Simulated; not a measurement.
VP₄Si₂:
```yaml
crystal:
  lattice:
    - [3.47080, 0.00000, 0.00000]
    - [-1.73540, 3.00580, 0.00000]
    - [0.00000, 0.00000, 45.00000]
  atoms:
    - { symbol: P, position: [0.33333, 0.66667, 0.39820] }
    - { symbol: Si, position: [0.66667, 0.33333, 0.42043] }
    - { symbol: P, position: [0.66667, 0.33333, 0.46997] }
    - { symbol: V, position: [0.00000, 0.00000, 0.50000] }
    - { symbol: P, position: [0.66667, 0.33333, 0.53003] }
    - { symbol: Si, position: [0.66667, 0.33333, 0.57957] }
    - { symbol: P, position: [0.33333, 0.66667, 0.60180] }
```
The run is spin-polarised; directions of the spins, atom by atom: 0 0 0 ↑ 0 0 0.
Free-standing layer in the xy plane with vacuum along z and no interaction between images.

In-plane strain on the r²SCAN+D4-relaxed layer, atoms relaxed; the unnamed program at the r²SCAN+D4 level (PAW). Strained cells keep their symmetry and size, so buckling under compression is not allowed; words on stability below refer to the unstrained layer.

| strain x / y (%) | ΔE (meV/atom) | tension xx (N/m) | tension yy (N/m) | thickness (Å) |
|---|---|---|---|---|
| -2 / -2 | 10.7 | -5.92 | -5.92 | 9.25 |
| -1 / 0 | 1.1 | -2.28 | -0.56 | 9.18 |
| 0 / 0 | 0.0 | 0.00 | 0.00 | 9.16 |
| 1 / 0 | 1.0 | 2.16 | 0.55 | 9.14 |
| 2 / 2 | 10.0 | 5.21 | 5.21 | 9.08 |
| 4 / 4 | 38.9 | 9.71 | 9.71 | 9.00 |

Space group P-6m2 (MA2Z4 (prismatic core, outer Z over the empty site)-type). The layer was typed in or built on a layer type; whether it exists free-standing was not checked. The cell was relaxed with r²SCAN+D4 under the symmetry of its start; whether a distortion lowers the energy is not shown. The final state is ferromagnetic, chosen from 2 collinear starts compared on coarse meshes (ties went to the first, and starts can fall back to one state), not a proven ground state. Other orbital occupations within this spin state were not tried.

Potentials: the later of the program's two PAW sets.
